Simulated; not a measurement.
CeO2 (fluorite, Fm-3m) under volume change, PBEsol in a plane-wave PAW code, scaled uniformly.

```json
[
 {"V (Å³/atom)": "11.928", "E − E(relaxed) (meV/atom)": "75.5", "P (GPa)": "22.32"},
 {"V (Å³/atom)": "12.321", "E − E(relaxed) (meV/atom)": "31.6", "P (GPa)": "13.64"},
 {"V (Å³/atom)": "12.715", "E − E(relaxed) (meV/atom)": "7.5", "P (GPa)": "6.27"},
 {"V (Å³/atom)": "13.108", "E − E(relaxed) (meV/atom)": "0.0", "P (GPa)": "0.00"},
 {"V (Å³/atom)": "13.501", "E − E(relaxed) (meV/atom)": "6.8", "P (GPa)": "-5.33"},
 {"V (Å³/atom)": "13.894", "E − E(relaxed) (meV/atom)": "25.5", "P (GPa)": "-9.84"},
 {"V (Å³/atom)": "14.288", "E − E(relaxed) (meV/atom)": "54.5", "P (GPa)": "-13.67"}
]
```

Question: What does a third-order Birch–Murnaghan fit give for V₀, B₀ and B′?

Answer: V₀ = 13.11 Å³/atom, B₀ = 192 GPa, B′ = 4.4.

The cell was relaxed with PBEsol under the symmetry of its start; phonons on a q-mesh show no instability. No spin polarisation was allowed. The 4f shell is in the valence. No Hubbard U is applied. Scalar-relativistic: spin–orbit coupling is off unless named, which matters more the heavier the elements.

Potentials: the later of the program's two PAW sets.
